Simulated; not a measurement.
In plane-wave PAW PBEsol, Ba in the nearly bcc (W type) structure (I4/mmm) relaxes to a = 4.877 Å, c = 4.893 Å.

Electronic character: metallic (no gap). Gap from PBEsol with spin–orbit coupling: none (metallic).

The bulk modulus is 9.3 GPa. The highest mode at Γ of the two-atom cell that was run lies at 9.7 meV. It is a zone-boundary mode folded to Γ: the primitive cell of this structure holds one atom and has only acoustic modes.

The cell lies within 0.08 Å of space group Im-3m (bcc (W type)), so the lower symmetry may be a remainder of the relaxation. The cell was relaxed with PBEsol under the symmetry of its start; of distortions, only those at the zone centre of the two-atom cell were tested. Point labels and valley counts follow the cell and symmetry of the run, lower than the named group. Axis ratios of metals converge slowly with the k-mesh, so a and c are less sure than the volume. Scalar-relativistic: spin–orbit coupling is off unless named, which matters more the heavier the elements.

Potentials: the earlier of the program's two PAW sets. The files were generated under PBE; for other functionals the program regenerates the frozen cores, and for LDA and PBEsol the local potential too.
